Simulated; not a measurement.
An input:

Input:
```yaml
crystal:
  lattice:
    - [3.553496241, 0.0, 0.0]
    - [-1.7767481205, 3.077418017, 0.0]
    - [0.0, 0.0, 5.8175221689]
  atoms:
    - { symbol: Sn, position: [0.3333333333, 0.6666666667, 0.0002583562] }
    - { symbol: C, position: [0.6666666667, 0.3333333333, 0.1247416438] }
    - { symbol: Sn, position: [0.6666666667, 0.3333333333, 0.5002583562] }
    - { symbol: C, position: [0.3333333333, 0.6666666667, 0.6247416438] }
kpoints:
  mp_grid: { grid: [9, 9, 5] }
basis: { xc_grid: 2 }
hamiltonian:
  xc: pbesol
  pseudopotentials: { kind: paw }
scf:
  occupations: { method: gaussian, width: 0.01 }
relax:
  f_tol: 0.002
  max_steps: 60
  cell: { stress_tol: 0.015 }
output: { eigenvalues: true }
```

How many symmetry operations and irreducible k-points will the run report?

12 operations, 36 of 405 k-points.

With a cutoff of 420 eV, how many plane waves at Γ?

1237.

It took around 18 core-seconds (rough) on shared server cores.

Space group P6_3mc (wurtzite). The start of the workflow was typed in or built on a structure type; neither database checked (COD, Materials Project) lists it. Its standing as an ambient phase is unchecked. The cell was relaxed with PBEsol under the symmetry of its start; whether a distortion lowers the energy is not shown. Its formation energy is positive at this level, so the cell may be metastable or incomplete. Spin–orbit coupling is left out wherever it is not named.

Potentials: the later of the program's two PAW sets.

The program is a plane-wave DFT code.
